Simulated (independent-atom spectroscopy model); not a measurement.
**Electron backscattering and penetration of Ba₃LuRuIrO₉**

Material: Ba₃LuRuIrO₉, density 7.712 g/cm³ (from a DFT-relaxed cell). Monte Carlo simulation with 6000 electron tracks, free-atom Dirac elastic cross sections and the Joy-Luo stopping power; no straggling, secondaries or channelling.

Input settings:

```yaml
task: "sem"
elements: ["Ba", "Lu", "Ru", "Ir", "O"]
counts: [3, 1, 1, 1, 9]
density: 7.712   # g/cm^3
beam_energy: [7, 10, 15]   # keV
tilt: 70   # deg
```

Beam tilt 70° from the normal.

| beam (keV) | backscatter coefficient | mean exit energy / beam energy | depth holding 99 % of tracks (nm) | median deposition depth (nm) | radius holding 90 % of exits (nm) |
| --- | --- | --- | --- | --- | --- |
| 7 | 0.63 | 0.81 | 200 | 48 | 120 |
| 10 | 0.63 | 0.83 | 370 | 87 | 210 |
| 15 | 0.65 | 0.83 | 690 | 170 | 390 |

Run: 0.74 s of CPU time on 1 thread of Intel(R) Xeon(R) Processor @ 2.60GHz (shared host), peak memory 0.87 GiB.
